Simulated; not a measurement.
**ZrO₂ — 91Zr NMR of the central transition**

Cell: a COD entry, its atoms then relaxed with PBE in this cell.

```cif
data_ZrO2
_symmetry_space_group_name_H-M 'Pca2_1'
_symmetry_Int_Tables_number 29
_cell_length_a 5.2600
_cell_length_b 5.0680
_cell_length_c 5.0770
_cell_angle_alpha 90.000
_cell_angle_beta 90.000
_cell_angle_gamma 90.000
loop_
_atom_site_label
_atom_site_type_symbol
_atom_site_symmetry_multiplicity
_atom_site_Wyckoff_symbol
_atom_site_fract_x
_atom_site_fract_y
_atom_site_fract_z
Zr Zr 4 a 0.9690 0.7329 0.7535
O5 O 4 a 0.6315 0.9287 0.8894
O9 O 4 a 0.7672 0.4610 0.0011
```

One atom of each set is listed.

Method: Kohn–Sham DFT, LDA, plane waves and PAW, scalar-relativistic, 420 eV cutoff, Γ-centred 4×5×5 k-points, Fermi–Dirac smearing 0.02 eV.

91Zr has I = 5/2 and Q = -176.0 mb (Pyykkö 2018); at 18.8 T its Larmor frequency is ν₀ = 74.7 MHz. Only the quadrupole interaction is simulated: positions count from each site's isotropic chemical shift, and shift anisotropy, dipolar and J coupling are left out.

Problem. What does the 91Zr spectrum (static powder) show for each site?

Solution. 

| site | first shell | C_Q (MHz) | η | P_Q (MHz) | δ_QIS (ppm) | breadth (kHz) |
| --- | --- | --- | --- | --- | --- | --- |
| Zr | 7 O at 2.04–2.26 Å | -19.2 | 0.82 | 21.2 | -483 | 269 |

δ_QIS = −(ν_Q²/30ν₀²)[I(I+1) − 3/4](1 + η²/3) × 10⁶ ppm with ν_Q = 3|C_Q|/[2I(2I−1)]; it falls as 1/B₀² in ppm, and the breadth as 1/B₀ in kHz.

At this cell the LDA pressure is -7 GPa, so with LDA the cell would shrink if it were relaxed. Without spin–orbit coupling (the program notes it for Zr) the gradients can shift by some per cent, and by up to a factor of two, as the program warns.

Cost: the run behind this (12 atoms in its input) took 32 s (wall time) on one thread of Arm Neoverse V1. Command: `dft run input.yaml --threads 1 --pin off --max-ram 2560MiB --backend cpu --events-out ev --progress --plain --runs-dir out`. The host was shared with other jobs. The program was a development build.
